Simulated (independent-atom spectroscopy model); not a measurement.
## Electron backscattering and penetration of K₂SnBr₆

Material: K₂SnBr₆, density 3.703 g/cm³ (from a DFT-relaxed cell). Simulated by single-scattering Monte Carlo in a thick homogeneous target (6000 tracks per energy, so values carry statistical noise): Dirac partial-wave elastic cross sections of free atoms and continuous slowing down by the Joy-Luo formula, without straggling or secondary electrons. Tracks are followed down to 3 % of the beam energy or 100 eV, whichever is larger.

Input settings:

```yaml
task: "sem"
elements: ["K", "Sn", "Br"]
counts: [2, 1, 6]
density: 3.703   # g/cm^3
beam_energy: [5, 7, 30]   # keV
tilt: 30   # deg
```

Beam tilt 30° from the normal.

| beam (keV) | backscatter coefficient | mean exit energy / beam energy | depth holding 99 % of tracks (nm) | median deposition depth (nm) | radius holding 90 % of exits (nm) |
| --- | --- | --- | --- | --- | --- |
| 5 | 0.38 | 0.72 | 270 | 77 | 150 |
| 7 | 0.38 | 0.72 | 450 | 130 | 260 |
| 30 | 0.39 | 0.73 | 4800 | 1400 | 2800 |

Run: 1.3 s of CPU time on 1 thread of Intel(R) Xeon(R) Processor @ 2.60GHz (shared host), peak memory 0.87 GiB.
